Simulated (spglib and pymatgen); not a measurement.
Space group P6₃mc (No. 186); a = b = 3.994 Å, c = 6.586 Å, α = β = 90.00°, γ = 120.00°

```csv
atom,site,symmetry,x,y,z
Ga,2b,3m.,0.3333,0.6667,0.0000
As,2b,3m.,0.3333,0.6667,0.3740
```

Task: Do the factor-group analysis of the Γ-point phonons.

Result: Point group 6mm, 4 atoms in the primitive cell, 12 modes. Γ = 2A1 + 2B1 + 2E1 + 2E2. Acoustic: A1 + E1. IR active: A1 + E1. Raman active: A1 + E1 + 2E2. Silent: 2B1. (Labels as in phonopy's character tables, standard setting.)

Coordinates from mp-8883 of the Materials Project (computed, not measured). (spglib and pymatgen; tolerance 0.01 Å.)
